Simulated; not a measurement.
TaW:
```cif
data_TaW
_chemical_formula_sum 'Ta1 W1'
_space_group_name_H-M_alt 'P 1'
_space_group_IT_number 1
_cell_length_a 3.75695
_cell_length_b 3.75695
_cell_length_c 3.75695
_cell_angle_alpha 60.000
_cell_angle_beta 60.000
_cell_angle_gamma 60.000
loop_
_space_group_symop_operation_xyz
  'x, y, z'
loop_
_atom_site_label
_atom_site_type_symbol
_atom_site_fract_x
_atom_site_fract_y
_atom_site_fract_z
_atom_site_occupancy
Ta1 Ta 0.00000 0.00000 0.00000 1
W1 W 0.50000 0.50000 0.50000 1
```

Relaxed with PBEsol.

Question: Decompose the optical modes at the zone centre into irreducible representations, and say which are infrared and Raman allowed.

Answer: Point group m-3m: Γ_opt = T1u. Infrared: T1u. Raman: none.

Question: Assign frequencies (DFPT, the unnamed program at the PBEsol level (PAW)).

Answer: T1u 226 cm⁻¹.

Space group Fm-3m (rock salt). The start of the workflow was typed in or built on a structure type; neither database checked (COD, Materials Project) lists it. Its standing as an ambient phase is unchecked. Symmetry was held in the PBEsol relaxation. At this level the phase is mechanically unstable. The run is not spin-polarised. Its formation energy is positive at this level, so the cell may be metastable or incomplete. As this level gives no gap, phonon frequencies hold no LO–TO term and depend on the k-mesh and smearing (Fermi–Dirac, 0.1 eV here). Scalar-relativistic: spin–orbit coupling is off unless named, which matters more the heavier the elements.

Potentials: the earlier of the program's two PAW sets. The files were generated under PBE; for other functionals the program regenerates the frozen cores, and for LDA and PBEsol the local potential too.
